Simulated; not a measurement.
Input:

Input:
```yaml
crystal:
  lattice:
    - [2.6298882793, 0.0, 0.0]
    - [-1.3149441397, 2.277550059, 0.0]
    - [0.0, 0.0, 40.0]
  periodic: [true, true, false]
  atoms:
    - { symbol: C, position: [0.0, 0.0, 0.4425633083] }
    - { symbol: C, position: [0.3333333333, 0.6666666667, 0.4547456956] }
    - { symbol: C, position: [0.3333333333, 0.6666666667, 0.4935825393] }
    - { symbol: C, position: [0.6666666667, 0.3333333333, 0.5064174607] }
    - { symbol: C, position: [0.6666666667, 0.3333333333, 0.5452543044] }
    - { symbol: C, position: [0.0, 0.0, 0.5574366917] }
    - { symbol: H, position: [0.0, 0.0, 0.4148376211] }
    - { symbol: H, position: [0.0, 0.0, 0.5851623789] }
kpoints:
  mp_grid: { grid: [18, 18, 1] }
basis: { xc_grid: 2 }
hamiltonian:
  xc: pbe
  pseudopotentials: { kind: paw }
scf:
  occupations: { method: gaussian, width: 0.005 }
relax:
  f_tol: 0.005
  max_steps: 150
output:
  eigenvalues: true
  stress: true
  write_potential: true
  volumetric_format: []
```

Output (shortened):

```
WARN output.stress: scf.convergence.dr2_threshold = 2.5e-8 eV (the default of a walk held to its f_tol) is looser than the 8e-10 eV advised for a printed …
Relaxation: its limit of steps is 150 (relax.max_steps)
Pseudopotentials: kind: paw
Pseudopotential: C, paw, valence charge 4
Pseudopotential: H, paw, valence charge 1
Functional definition: PBE
Crystal: 8 atoms, lattice volume = 239.588 Å³
Basis set: ecut = 420 eV, 4807 PW (Γ), exchange–correlation on 36×36×540 points (8 copies of the dense FFT grid, shifted against one another)
Bands: 21, of which v1, the nominal top of the filled ones, is band 13 counted from 1 (12 counted from 0)
Symmetry: 12 space group operations
Space group: P-3m1 (ITA 164), of the structure as read, at distance tolerance 6.2e-5 Å
k-points: 37 of 324
Initial wavefunctions: pseudopotential atomic-orbital guess
Eigensolver: davidson
Functional: x = pbe(κ = 0.804, μ = 0.2195149727645171), c = pbe(β = 0.06672455060314922)
all-band conjugate gradients solve this SCF's bands
SCF 1 converged in 9 iterations: F = -1536.871055 eV  dr2 = 1.07e-11
relax step   1: F+E_penalty+E_count = -1536.87105538 eV  Δ(F+E_penalty+E_count) = +0.000e0 eV  max|allowed force component| = 1.393e-1 eV/Å  Δτ_max = 0.0000 Å  (9 SCF iters, dr2 threshold 6.25e-7 eV, accepted)
density extrapolation: transplant  |δρ|_rms = 4.666e-2 e/Å³  SAD shift = 2.971e-3 e/Å³
Crystal: 8 atoms, lattice volume = 239.588 Å³
Initial density: handed on by an earlier stage of this run
Initial wavefunctions: those handed on with the density
SCF 2 converged in 7 iterations: F = -1536.873076 eV  dr2 = 6.10e-10
relax step   2: F+E_penalty+E_count = -1536.87307641 eV  Δ(F+E_penalty+E_count) = -2.021e-3 eV  max|allowed force component| = 7.017e-2 eV/Å  Δτ_max = 0.0147 Å  (7 SCF iters, dr2 threshold 1.21e-6 eV, accepted)
density extrapolation: transplant  |δρ|_rms = 4.683e-2 e/Å³  SAD shift = 4.960e-4 e/Å³
Crystal: 8 atoms, lattice volume = 239.588 Å³
SCF 3 converged in 5 iterations: F = -1536.873240 eV  dr2 = 6.51e-9
relax step   3: F+E_penalty+E_count = -1536.87323988 eV  Δ(F+E_penalty+E_count) = -1.635e-4 eV  max|allowed force component| = 3.021e-2 eV/Å  Δτ_max = 0.0022 Å  (5 SCF iters, dr2 threshold 3.08e-7 eV, accepted)
density extrapolation: transplant  |δρ|_rms = 4.682e-2 e/Å³  SAD shift = 2.454e-4 e/Å³
Crystal: 8 atoms, lattice volume = 239.588 Å³
SCF 4 converged in 4 iterations: F = -1536.873275 eV  dr2 = 2.16e-8
relax step   4: F+E_penalty+E_count = -1536.87327472 eV  Δ(F+E_penalty+E_count) = -3.484e-5 eV  max|allowed force component| = 4.679e-3 eV/Å  Δτ_max = 0.0009 Å  (4 SCF iters, dr2 threshold 1.69e-7 eV, accepted)
Crystal: 8 atoms, lattice volume = 239.588 Å³
SCF 5 converged in 2 iterations: F = -1536.873275 eV  dr2 = 5.19e-9
relax step   5: F+E_penalty+E_count = -1536.87327473 eV  Δ(F+E_penalty+E_count) = -4.198e-9 eV  max|allowed force component| = 4.737e-3 eV/Å  Δτ_max = 0.0000 Å  (2 SCF iters, accepted)
WARN: The output density's exchange-correlation potential varies sharply where the density is thin …
SCF converged after 2 iterations
Stability not checked: this state was not tested for a lower state beside it, because too few of the mixer's solves of this state at the end of the SCF gave a …
Free energy (F): -1536.873275 eV
Harris-Foulkes:  -1536.873275 eV  (|F-HF|=1.24e-9)
Internal energy: -1536.873275 eV  (E = F + TS)
E sigma→0 (E₀):  -1536.873275 eV
Fermi energy:    -2.453870 eV
--- Per-component energies (eV) ---
  E_band       = -307.846155
  E_kinetic    = 564.926103
  E_local      = -80050.097346  (includes V_loc(G=0)·N_el)
  E_nonlocal   = 161.038000
  E_hartree    = 39718.109442
  E_xc         = -305.838332
  E_vxc        = -380.088551  (∫ρ·V_xc dr)
  E_paw        = -595.214473  (= ΣΔE_a)
  E_vpaw       = -39.839768  (= ΣTr[D̂ρ^β])
  E_aug_tail   = -0.002695  (compensation charges beyond the density's cutoff)
  E_ewald      = 38970.206025
  E_smearing   =  0.000000  (= −TS)
  E_closure    = 0.000000  (closes the sum)
  Σ components = -1536.873275   (vs F -1536.873275, Δ=0.00e0)
--- Forces (eV/Å), atoms counted from 1 ---
  atom   1  C      0.00000000     0.00000000     0.00473676
  atom   2  C      0.00000000     0.00000000    -0.00178296
  atom   3  C      0.00000000     0.00000000    -0.00319983
  atom   4  C      0.00000000     0.00000000     0.00319983
  atom   5  C      0.00000000     0.00000000     0.00178296
  atom   6  C      0.00000000     0.00000000    -0.00473676
  atom   7  H      0.00000000     0.00000000    -0.00274386
  atom   8  H      0.00000000     0.00000000     0.00274386
  max |Σ_I F_I| component: 1.91e-17 eV/Å
--- 2D stress c σ (N/m, compression-positive) ---
      -25.604210       0.000000       0.000000
        0.000000     -25.604210       0.000000
        0.000000       0.000000       0.000000
  P = ½ c Tr σ = -25.6042 N/m
  The stress holds the Pulay correction. Without it, at fixed plane waves: P = -26.2997 N/m
  The stress includes an estimate of the error left by incomplete SCF convergence (largest component -0.0001 N/m; it does not cover the PAW one-centre terms).
--- Band table (eV; the first three rows and the last of 37) ---
  k-point 0: bands = ["-23.4209", "-21.9274", "-19.6299", "-15.1359", "-12.0297", "-8.2470", "-6.1428", "-6.1428", "-5.2511", "-5.2511", "-5.0507", "-4.0760", "-4.0760", "-0.8317 (-0.8318°)", "-0.6471 (-0.6472°)", "0.2358", "0.2621", "1.0120", "1.0700", "2.1095", "2.2047"]
  k-point 1: bands = ["-23.3518", "-21.8598", "-19.5652", "-15.0782", "-11.9826", "-8.2286", "-6.5080", "-6.2978", "-5.6198", "-5.3734", "-5.0555", "-4.3873", "-4.1714", "-0.7552 (-0.7552°)", "-0.5972 (-0.5973°)", "0.3237", "0.3438", "1.0989", "1.1375", "2.1453", "2.2071"]
  k-point 2: bands = ["-23.1450", "-21.6575", "-19.3716", "-14.9086", "-11.8470", "-8.2091", "-7.4258", "-6.6956", "-6.5257", "-5.7063", "-5.2829", "-5.0589", "-4.4432", "-0.5303 (-0.5303°)", "-0.4448 (-0.4449°)", "0.5864", "0.5911", "1.3384", "1.3562", "2.1123", "2.4661"]
  k-point 36: bands = ["-17.1621", "-17.1621", "-15.8849", "-15.6309", "-13.9679", "-13.9679", "-11.8282", "-11.4140", "-11.4140", "-9.1320", "-8.3795", "-8.3795", "-8.0575", "3.3853", "3.3853", "4.0019", "5.6040", "5.6040", "5.8727", "7.2171", "7.9905"]
  ° read free of the cell's end (the report's vacuum.weakly_bound_levels)
  band table: 21 of 21 bands, residual norms ≤ 1.0e-3 eV
--- Relaxed structure (5 steps of the walk, 5 accepted, 0 SCFs on fresh bases) ---
  F+E_penalty+E_count = -1536.87327473 eV   max|allowed force component| = 4.737e-3 eV/Å
  cell:  # Å, volume = 239.5881 Å³
    - [2.629888279306498, 2.886750401564796e-11, 0.0]
    - [-1.314944139678249, 2.277550058979939, 0.0]
    - [0.0, 0.0, 40.0]
  atoms:
    - { symbol: C, position: [0.0, -3.175879280486829e-19, 0.44284542079601397] }
    - { symbol: C, position: [0.33333333333333337, 0.6666666666666669, 0.45488844343098567] }
    - { symbol: C, position: [0.33333333333333337, 0.6666666666666669, 0.4936182357815385] }
    - { symbol: C, position: [0.6666666666666667, 0.3333333333333334, 0.5063817642184615] }
    - { symbol: C, position: [0.6666666666666667, 0.3333333333333334, 0.5451115565690143] }
    - { symbol: C, position: [0.0, 3.175879280486828e-19, 0.5571545792039861] }
    - { symbol: H, position: [0.0, -3.791096997830691e-19, 0.41517438321915884] }
    - { symbol: H, position: [0.0, 3.7910969978306923e-19, 0.5848256167808412] }
```

Cost: about 80 core-seconds (a rough figure) on shared cores.

This run is a variant of the relaxed cell: strain +4 % along x, +4 % along y, atoms relaxed.

The layer was typed in or built on a layer type; whether it exists free-standing was not checked. The strained cell keeps its size and symmetry.

Potentials: the later of the program's two PAW sets.

The program is a plane-wave DFT code.
